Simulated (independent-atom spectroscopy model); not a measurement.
CsTbSiS₄: ion backscattering

Material: CsTbSiS₄, density 3.869 g/cm³ (from a DFT-relaxed cell). Simulated ion backscattering from a thin film (Rutherford cross sections with L'Ecuyer screening, mean atomic weights, no energy loss or resonances); ideal resolution, and atoms about as light as the ion give no peak.

Conditions: 3 MeV ⁷Li ions, scattering angle 150°.

```tsv
energy (keV)	assignment	relative intensity	kinematic factor	cross section (b/sr)
1156	Si	4.2	0.3853	0.260
1307	S	22.6	0.4356	0.349
2463	Cs	71.7	0.8210	4.43
2544	Tb	100.0	0.8480	6.18
```

Q: How do the shares of the listed intensity compare with the atomic fractions?

A: Tb: 50.4 % of the intensity, 14.3 % of the atoms; Cs: 36.1 % of the intensity, 14.3 % of the atoms; S: 11.4 % of the intensity, 57.1 % of the atoms; Si: 2.1 % of the intensity, 14.3 % of the atoms. The Rutherford cross section grows roughly as Z².
